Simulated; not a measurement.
## Sensitivity of the gradients in CdS with Na replacing Cd to the input

This input was run with an electronic-structure code:

```yaml
crystal:
  lattice:
    - [0.0, 8.7495, 8.7495]
    - [8.7495, 0.0, 8.7495]
    - [8.7495, 8.7495, 0.0]
  atoms:
    - { symbol: Na, position: [0.0, 0.0, 0.0] }
    - { symbol: Cd, position: [0.0, 0.0, 0.3333333333] }
    - { symbol: Cd, position: [0.0, 0.0, 0.6666666667] }
    - { symbol: Cd, position: [0.0, 0.3333333333, 0.0] }
    - { symbol: Cd, position: [0.0, 0.3333333333, 0.3333333333] }
    - { symbol: Cd, position: [0.0, 0.3333333333, 0.6666666667] }
    - { symbol: Cd, position: [0.0, 0.6666666667, 0.0] }
    - { symbol: Cd, position: [0.0, 0.6666666667, 0.3333333333] }
    - { symbol: Cd, position: [0.0, 0.6666666667, 0.6666666667] }
    - { symbol: Cd, position: [0.3333333333, 0.0, 0.0] }
    - { symbol: Cd, position: [0.3333333333, 0.0, 0.3333333333] }
    - { symbol: Cd, position: [0.3333333333, 0.0, 0.6666666667] }
    - { symbol: Cd, position: [0.3333333333, 0.3333333333, 0.0] }
    - { symbol: Cd, position: [0.3333333333, 0.3333333333, 0.3333333333] }
    - { symbol: Cd, position: [0.3333333333, 0.3333333333, 0.6666666667] }
    - { symbol: Cd, position: [0.3333333333, 0.6666666667, 0.0] }
    - { symbol: Cd, position: [0.3333333333, 0.6666666667, 0.3333333333] }
    - { symbol: Cd, position: [0.3333333333, 0.6666666667, 0.6666666667] }
    - { symbol: Cd, position: [0.6666666667, 0.0, 0.0] }
    - { symbol: Cd, position: [0.6666666667, 0.0, 0.3333333333] }
    - { symbol: Cd, position: [0.6666666667, 0.0, 0.6666666667] }
    - { symbol: Cd, position: [0.6666666667, 0.3333333333, 0.0] }
    - { symbol: Cd, position: [0.6666666667, 0.3333333333, 0.3333333333] }
    - { symbol: Cd, position: [0.6666666667, 0.3333333333, 0.6666666667] }
    - { symbol: Cd, position: [0.6666666667, 0.6666666667, 0.0] }
    - { symbol: Cd, position: [0.6666666667, 0.6666666667, 0.3333333333] }
    - { symbol: Cd, position: [0.6666666667, 0.6666666667, 0.6666666667] }
    - { symbol: S, position: [0.0833333333, 0.0833333333, 0.0833333333] }
    - { symbol: S, position: [0.0833333333, 0.0833333333, 0.4166666667] }
    - { symbol: S, position: [0.0833333333, 0.0833333333, 0.75] }
    - { symbol: S, position: [0.0833333333, 0.4166666667, 0.0833333333] }
    - { symbol: S, position: [0.0833333333, 0.4166666667, 0.4166666667] }
    - { symbol: S, position: [0.0833333333, 0.4166666667, 0.75] }
    - { symbol: S, position: [0.0833333333, 0.75, 0.0833333333] }
    - { symbol: S, position: [0.0833333333, 0.75, 0.4166666667] }
    - { symbol: S, position: [0.0833333333, 0.75, 0.75] }
    - { symbol: S, position: [0.4166666667, 0.0833333333, 0.0833333333] }
    - { symbol: S, position: [0.4166666667, 0.0833333333, 0.4166666667] }
    - { symbol: S, position: [0.4166666667, 0.0833333333, 0.75] }
    - { symbol: S, position: [0.4166666667, 0.4166666667, 0.0833333333] }
    - { symbol: S, position: [0.4166666667, 0.4166666667, 0.4166666667] }
    - { symbol: S, position: [0.4166666667, 0.4166666667, 0.75] }
    - { symbol: S, position: [0.4166666667, 0.75, 0.0833333333] }
    - { symbol: S, position: [0.4166666667, 0.75, 0.4166666667] }
    - { symbol: S, position: [0.4166666667, 0.75, 0.75] }
    - { symbol: S, position: [0.75, 0.0833333333, 0.0833333333] }
    - { symbol: S, position: [0.75, 0.0833333333, 0.4166666667] }
    - { symbol: S, position: [0.75, 0.0833333333, 0.75] }
    - { symbol: S, position: [0.75, 0.4166666667, 0.0833333333] }
    - { symbol: S, position: [0.75, 0.4166666667, 0.4166666667] }
    - { symbol: S, position: [0.75, 0.4166666667, 0.75] }
    - { symbol: S, position: [0.75, 0.75, 0.0833333333] }
    - { symbol: S, position: [0.75, 0.75, 0.4166666667] }
    - { symbol: S, position: [0.75, 0.75, 0.75] }
total_charge: -1
kpoints:
  mp_grid: { grid: [2, 2, 2], shift: [0.5, 0.5, 0.5] }
scf:
  occupations: { method: fermi_dirac, width: 0.01 }
  lower_state_search: standard
hamiltonian:
  xc: pbe
  pseudopotentials: { kind: paw }
output:
  forces: true
  stress: true
  populations: true
  efg:
    quadrupole_moments_barn: { Na: 0.104, S: -0.0694 }
    contact_densities: true
```

It converged. Of its output the block on the nuclei alone is shown, without the SCF iterations, energies, forces and stress (one atom of each set, the first 14 sets):

```
--- PAW observables at the nuclei: V_zz in 10²¹ V/m², potentials from the cell's mean, atoms counted from 1 ---
  atom   1  Na V_zz =    +0.002974   η = 0.0000   by run symmetry: allowed   C_q = +0.0075 MHz
            electrostatic potential = -981.273452 V   contact ρ = 5905.824221 e/Å³
  atom   2  Cd V_zz =    -1.796321   η = 0.3968   by run symmetry: allowed
            electrostatic potential = -7704.043378 V   contact ρ = 1035903.413455 e/Å³
  atom   3  Cd V_zz =    -1.724491   η = 0.4465   by run symmetry: allowed
            electrostatic potential = -7704.042772 V   contact ρ = 1035903.430390 e/Å³
  atom   5  Cd V_zz =    +0.415204   η = 0.1386   by run symmetry: allowed
            electrostatic potential = -7703.880174 V   contact ρ = 1035903.016082 e/Å³
  atom   6  Cd V_zz =    -1.784041   η = 0.4477   by run symmetry: allowed
            electrostatic potential = -7704.042698 V   contact ρ = 1035903.430917 e/Å³
  atom   9  Cd V_zz =    +0.312792   η = 0.1881   by run symmetry: allowed
            electrostatic potential = -7703.871534 V   contact ρ = 1035903.565078 e/Å³
  atom  14  Cd V_zz =    +0.464304   η = 0.0000   by run symmetry: allowed
            electrostatic potential = -7703.879620 V   contact ρ = 1035903.007875 e/Å³
  atom  15  Cd V_zz =    -0.279417   η = 0.8028   by run symmetry: allowed
            electrostatic potential = -7703.826149 V   contact ρ = 1035903.165260 e/Å³
  atom  18  Cd V_zz =    -0.240676   η = 0.7174   by run symmetry: allowed
            electrostatic potential = -7703.826040 V   contact ρ = 1035903.169325 e/Å³
  atom  27  Cd V_zz =    +0.363798   η = 0.0000   by run symmetry: allowed
            electrostatic potential = -7703.871068 V   contact ρ = 1035903.552624 e/Å³
  atom  28  S  V_zz =    -8.228257   η = 0.0000   by run symmetry: allowed   C_q = +13.8077 MHz
            electrostatic potential = -1634.178163 V   contact ρ = 19766.320516 e/Å³
  atom  29  S  V_zz =    -1.018184   η = 0.2088   by run symmetry: allowed   C_q = +1.7086 MHz
            electrostatic potential = -1633.465604 V   contact ρ = 19766.466701 e/Å³
  atom  30  S  V_zz =    -8.341306   η = 0.0159   by run symmetry: allowed   C_q = +13.9974 MHz
            electrostatic potential = -1634.175475 V   contact ρ = 19766.335245 e/Å³
  atom  32  S  V_zz =    -1.086749   η = 0.3099   by run symmetry: allowed   C_q = +1.8237 MHz
            electrostatic potential = -1633.464116 V   contact ρ = 19766.472317 e/Å³
```

(1) Can these gradients be trusted, and how do they compare with a run on standard settings?

## Answers

(1) As results of these settings, within the limits told below. Against the standard input the change is `kpoints.mp_grid.shift`: not typed → [0.5, 0.5, 0.5]; `scf.lower_state_search`: not typed → standard. A site carries the number of its first atom; V_zz in 10²¹ V/m².

```tsv
site	V_zz standard	η standard	V_zz here	η here
Na	0.00	–	<0.005	–
Cd2	-1.77	0.43	-1.80	0.40
Cd3	-1.77	0.43	-1.72	0.45
Cd9	0.33	0.00	0.31	0.19
S28	-8.29	0.00	-8.23	0.00
S30	-8.29	0.00	-8.34	0.02
S33	0.52	0.14	0.48	0.27
S36	0.52	0.14	0.51	0.35
S45	0.52	0.14	0.61	0.13
S41	-0.053	0.00	0.042	0.00
S42	-0.053	0.00	0.12	0.64
S54	0.00	–	0.095	0.00
```

The largest change of V_zz along a kept axis is on S41, from -0.053 to 0.042. In per cent, |V_zz| changes by -3 to +1 on Cd, -8 to +17 on S (all sites that start above 0.5). Where |V_zz| stays above 0.1 and the axes keep their order, η moves most on S36, from 0.14 to 0.35. V_zz changes sign on S41 (same axis). On S42 the largest principal value lies along another axis in the second run, so the two V_zz can't be compared directly. The table leaves out 8 of the 20 sites, with |V_zz| up to 1.79; their tensors move by 0.10 at most along any direction. The statements above cover all sites. Symmetry makes η zero on Cd9, S30, S42; the changed mesh lacks the crystal's symmetry, and the η that it gives there is an artefact. SCF iterations: 8 and 8. New warnings: symmetry narrowed by mesh.

On the reference run: The defect repeats with the cell of 54 atoms, so it feels its images: sites between two images don't show the values beside a lone defect, and zeros or small values of η there can come from the images' arrangement. A uniform background compensates the cell's charge. Without spin–orbit coupling (the program notes it for Cd) the gradients can shift by some per cent, and by up to a factor of two, as the program warns. The neighbours have not yet relaxed around the defect (largest force 0.60 eV/Å), so a real crystal will differ.

Cost: of two timed runs behind this (inputs of 54 atoms), the shorter needed 56 s of wall time and the longer 79 s, on 4 threads of Arm Neoverse V2. Launch command: `dft run input.yaml --threads 4 --pin off --max-ram 8192MiB --backend cpu --events-out ev --progress --plain --runs-dir out`. The hosts were shared, so the times are rough. The program was a development build.
